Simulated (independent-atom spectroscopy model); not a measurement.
Li₄Ti₃V₃Te₂O₁₆: microprobe k-ratios

Material: Li₄Ti₃V₃Te₂O₁₆, density 4.27 g/cm³ (from a DFT-relaxed cell). k-ratios are calculated against notional pure-element standards by Monte Carlo with 8000 tracks; absorption is included, secondary fluorescence is not, and H to Be give no line. Absorption of lines under 1 keV comes from tables that are poor there, so their k-ratios are uncertain by tens of per cent; lines near an edge of the matrix are ill-defined too.

Beam 25 keV at normal incidence, take-off angle 40°.

```tsv
line	mass share (%)	k-ratio	k / mass fraction	escaping fraction	mean depth (nm)
Ti Kα	17.2	0.151	0.88	0.84	940
V Kα	18.3	0.153	0.84	0.82	920
Te Lα	30.5	0.281	0.92	0.87	950
O Kα	30.6	0.0674	0.22	0.08	1100
```

Run: 1.2 s of CPU time on 1 thread of Intel(R) Xeon(R) Processor @ 2.60GHz (shared host), peak memory 0.87 GiB. The time includes the standards where they had not yet been cached.
